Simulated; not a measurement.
An input:

Input:
```yaml
crystal:
  lattice:
    - [0.0, 1.807455, 1.807455]
    - [1.807455, 0.0, 1.807455]
    - [1.807455, 1.807455, 0.0]
  atoms:
    - { symbol: Cu, position: [0.0, 0.0, 0.0] }
kpoints:
  mp_grid: { grid: [16, 16, 16] }
basis: { xc_grid: 2 }
hamiltonian:
  xc: lda
  pseudopotentials: { paw: { folder: ./paw }, kind: paw }
scf:
  occupations: { method: gaussian, width: 0.1 }
relax:
  f_tol: 0.02
  max_steps: 150
  cell: {}
output: { eigenvalues: true }
```

Problem. How many symmetry operations and irreducible k-points will the run report?

Solution. 48 operations, 145 of 4096 k-points.

Problem. With a cutoff of 420 eV, how many plane waves at Γ does the starting cell, before relaxation, have?

Solution. 259.

It took very roughly 15 core-seconds on shared server cores.

Space group Fm-3m (fcc (Cu type)). The LDA relaxation kept the symmetry of its start. No spin polarisation was allowed.

Potentials: the earlier of the program's two PAW sets. The files were generated under PBE; for other functionals the program regenerates the frozen cores, and for LDA and PBEsol the local potential too.

The program is a plane-wave DFT code.
